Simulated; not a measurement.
A starting guess for YIn:

```
CELL_PARAMETERS angstrom
      3.81000     0.00000     0.00000
      0.00000     3.81000     0.00000
      0.00000     0.00000     3.81000
ATOMIC_POSITIONS crystal
  In 0.00000 0.00000 0.00000
  Y  0.50000 0.50000 0.50000
```

**Question.** What pressure does r²SCAN (plane waves, PAW) find here?

**Answer.** -2.4 GPa.

**Question.** Cell and atoms are relaxed under the start's symmetry. What changes?

**Answer.** The volume shrinks by 4.1 % and the energy changes by -9 meV/atom; space group Pm-3m. Structure at the end of this first relaxation, on a 9×9×9 k-mesh:
```
CELL_PARAMETERS angstrom
      3.75666     0.00000     0.00000
      0.00000     3.75666     0.00000
      0.00000     0.00000     3.75666
ATOMIC_POSITIONS crystal
  In 0.00000 0.00000 0.00000
  Y  0.50000 0.50000 0.50000
```

The workflow started from an entry of the Crystallography Open Database (COD). Its standing as an ambient phase is unchecked. The cell was relaxed with r²SCAN under the symmetry of its start; whether a distortion lowers the energy is not shown. No spin polarisation was allowed.

Potentials: the later of the program's two PAW sets.
